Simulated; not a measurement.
RbEuO2

```
Rb Eu O
1.0
     1.79771    1.03791    6.45581
    -1.79771    1.03791    6.45581
     0.00000   -2.07582    6.45581
Rb Eu O
1 1 2
Direct
  0.00000 0.00000 0.00000
  0.50000 0.50000 0.50000
  0.77390 0.77390 0.77390
  0.22610 0.22610 0.22610
```

Atom numbers follow the list: Rb1, Eu2, O3, O4.

The cell is the one relaxed in the Materials Project (mp-20277), not relaxed further here; entries there can be hypothetical.

Semilocal functionals without a Hubbard term describe localised f shells poorly; where the shell is localised, the real material differs.

The magnetic state is the one reached from the start moments; no search over orders was made, so it needn't be the ground state.

Spin–orbit coupling is left out, though it moves levels of the heavy atoms by tenths of an eV or more.

Methods: DFT, LDA, all-electron LAPW, scalar-relativistic; DFT, LDA, PAW with the program's default frozen-core files, scalar-relativistic.

For LAPW: a Γ-centred 13×13×13 k mesh, Fermi–Dirac smearing of 0.05 eV, basis error target 0.5 meV/atom, spin-polarised from start moments Eu2 7 μB. PAW takes a cutoff of 420 eV at this cell (files made with PBE, cores remade for this functional). The runs share mesh, smearing and spin set-up. Values come from LAPW unless marked.

| Item | Value |
| --- | --- |
| Stress xx, yy, zz (compression positive) | -6.44, -6.44, -4.46 GPa |
| Löwdin charges (with 0.17 e of the cell spilling out of the atomic basis, so their sizes and signs hang on that basis) | Rb1 0.91, Eu2 0.61, O3 -0.67 e |
| Largest force | 0.191 eV/Å on O3 |
| Density of states at the Fermi level (0.2 eV bin) | 6.24 states/eV per cell |
| Moment of the cell | 6.00 μB |
| Band gap | none: bands cross the Fermi level, a metal |
| Pressure at this cell | -5.78 GPa |
| Volume per atom | 121.9 bohr³ |

(1) Predict this quantity. Moments in the spheres.

(2) Give the computed value. Bader charges (from the PAW run).

Answers

(1) Rb1 0.00, Eu2 6.17, O3 -0.13 μB.

(2) Rb1 +0.77, Eu2 +1.84, O3 -1.31 e.

Run times: of two timed runs behind this (inputs of 4 atoms), the shorter needed 62 s of wall time and the longer 7.2 min, on one thread of AMD EPYC 9R45 (Zen 5). Launch command: `dft run input.yaml --threads 1 --pin off --max-ram 6144MiB --backend cpu --events-out ev --progress --plain --runs-dir out`. The hosts were shared, and the program was a development build.
